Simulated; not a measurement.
## CmSb (CrB-type structure)

The computed numbers are results of PBE+U (U_eff = 4 eV on Cm 5f), scalar-relativistic (collinear spin) in a plane-wave PAW code at 420 eV, Γ-centred 8×8×6 mesh, 0.05 eV Gaussian smearing. The datasets are the program's generated set soft_2.

```cif
data_structure
_symmetry_space_group_name_H-M 'P 1'
_symmetry_Int_Tables_number 1
_cell_length_a 6.3295
_cell_length_b 6.3295
_cell_length_c 4.8202
_cell_angle_alpha 90.000
_cell_angle_beta 90.000
_cell_angle_gamma 141.289
_cell_volume 120.77
loop_
_atom_site_label
_atom_site_type_symbol
_atom_site_fract_x
_atom_site_fract_y
_atom_site_fract_z
_atom_site_occupancy
Cm1 Cm 0.87783 0.12217 0.25000 1
Cm2 Cm 0.12217 0.87783 0.75000 1
Sb1 Sb 0.61442 0.38558 0.25000 1
Sb2 Sb 0.38558 0.61442 0.75000 1
```

This is a trial structure: such lanthanide and actinide compounds mostly take the rock-salt structure.

Magnetic state: ferromagnetic, site spin moments Cm 6.94; Sb -0.14 μB.

Cell and atoms are those of this level's equilibrium.

Path: Γ–Y–C0 | Σ0–Γ–Z–A0 | E0–T–Y | Γ–S–R–Z–T, with Γ = (0.000, 0.000, 0.000), Y = (-0.500, 0.500, 0.000), C0 = (-0.281, 0.719, 0.000), Σ0 = (0.281, 0.281, 0.000), Z = (0.000, 0.000, 0.500), A0 = (0.281, 0.281, 0.500), E0 = (-0.281, 0.719, 0.500), T = (-0.500, 0.500, 0.500), S = (0.000, 0.500, 0.000), R = (0.000, 0.500, 0.500) in reciprocal vectors of the calculation's cell.

Task: Is it a metal or an insulator, and if it has a gap, where are the band edges on this path?

Result: A metal: bands cross the Fermi level.

Bands as a text map, energy in eV from the Fermi level (dashes), each leg drawn with the same width, + spin up, o spin down, # both:
```
  2.86 |#o+###o####ooo#o###oo+      oo      #++####+oooo + oo+++   ++   
  2.57 |##o#######oooo#o#####oooo#ooooooooooooo#####ooooooo#+o##ooo##ooo
  2.29 |o######oooooooo#o#o######o#oooooooo#oo###o##oo######o#oo###oo#oo
  2.00 |#oo#ooooo#oooooo####o##oooo#oo##o###ooooo##o##ooooo#oooooooooo##
  1.71 |++  #oooo#####oo  + #o oo   ++  +ooo#  #o+   #ooo   #  ooooooooo
  1.43 |+ +#+++o+ oooo+#++++  o  o      o+++ #  +++ o#oooo +  o     ++++
  1.14 | +o o##++# +++o+o  o o+++      o+  +# ###  o# +++o#o#o +++++    
  0.86 |#o o+   o +++  oo##ooo+  +    o     ++ + ###+ ++++ + ++         
  0.57 |o#o+   # +   +  #oo+++    oo## +     o   oo+ +   ++             
  0.29 |  # +#+ +     +#   oo     ++  +      +###   +                   
  0.00 |##+#o-o+------#+-##-+-----------------+o-##+#####---------------
 -0.29 |###++#+         ####          #       #+####     #              
 -0.57 |#######o     #  #+##o      o## #     #+###++      #             
 -0.86 |oo  +++#  o##    oo##o    o+    #   o#o++oo o      o            
 -1.14 |++#     # +    # ++ ##    +      #oo###  ++o+     o#ooo      ooo
 -1.43 |+++    o #    o #++  +ooo#       o++++ + ++# o   o+++++ooooo#+++
 -1.71 |ooo####+o+###o+ +oo   +#+       o+     o#oo  +oo#+     +####+   
 -2.00 |       ##    + o#  # #o+o      o+          ## ++   ##ooo++++    
 -2.29 |    #oo##+    o+      + +###oo#+        o   o     #o +++        
 -2.57 |     ++  #####+#    oo    oo++         #+   ##   oo#            
 -2.86 |##oo#o## +oooo#  ####+   o++oo         #o##o ####+#+#o          
 -3.14 |  ++    o ###+  #     #  +  ++        #    + o+++ +o +#         
 -3.43 |        +  ++##      o o#     o       +     #+   # +   #ooo     
 -3.71 |               o     +o+      +      #        ### o     +++o    
 -4.00 |         #     +      +        o     #       #   o+        +    
 -4.29 |              o                +    #         ooo+          #   
 -4.57 |          #ooo+                 #o oo         +++            o  
 -4.86 |           +++                   +##+                        +##
        Γ    Y     CΣ     Γ    Z    AE    T     YΓ     S    R    Z     T
```

Formal charges Cm³⁺, Sb³⁻ leave Cm³⁺ with an open 5f⁷ shell. The run still finds no gap: within 0.1 eV of the Fermi level the projected states are 46 % Sb 5p, 41 % Cm 6d.

No spin–orbit coupling, a notable omission for heavy elements. The run wasn't fully tested for a lower electronic state. Site moments are of spin, integrated over atomic spheres.

The run behind this (4 atoms in its input, 3 SCF iterations) needed 2.8 min of wall time on 2 threads (processor not recorded). The program was a development build.
